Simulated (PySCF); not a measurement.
# What different calculations give for CaCl2 (SMILES [Cl][Ca][Cl])

**Molecular properties.** Dipole moment: 0.00 D (B3LYP/def2-TZVPD, PySCF) [1]. Dipole moment: 0.00 D (PBE/def2-TZVPD, PySCF) [2]. Dipole moment: 0.00 D (r2SCAN/def2-TZVPD, PySCF) [1]. Dipole moment: 0.00 D (ωB97X/def2-TZVPD, PySCF) [2]. Highest occupied level: -8.07 eV (B3LYP/def2-TZVPD, PySCF) [1]. Highest occupied level: -7.01 eV (PBE/def2-TZVPD, PySCF) [2]. Highest occupied level: -7.30 eV (r2SCAN/def2-TZVPD, PySCF) [1]. Highest occupied level: -10.77 eV (ωB97X/def2-TZVPD, PySCF) [2]. Mean static polarisability: 58.3 bohr³ (B3LYP/def2-TZVPD, PySCF) [1]. Mean static polarisability: 61.3 bohr³ (PBE/def2-TZVPD, PySCF) [2]. Mean static polarisability: 58.2 bohr³ (r2SCAN/def2-TZVPD, PySCF) [1]. Mean static polarisability: 55.2 bohr³ (ωB97X/def2-TZVPD, PySCF) [2]. Orbital gap: 5.55 eV (B3LYP/def2-TZVPD, PySCF) [1]. Orbital gap: 4.13 eV (PBE/def2-TZVPD, PySCF) [2]. Orbital gap: 5.03 eV (r2SCAN/def2-TZVPD, PySCF) [1]. Orbital gap: 10.49 eV (ωB97X/def2-TZVPD, PySCF) [2].

[1] gas phase, geometry B3LYP-D3(BJ)/def2-TZVP. [2] gas phase, geometry r2SCAN-D4/def2-TZVP.

Levels differ between rows, so values are not all on one footing.
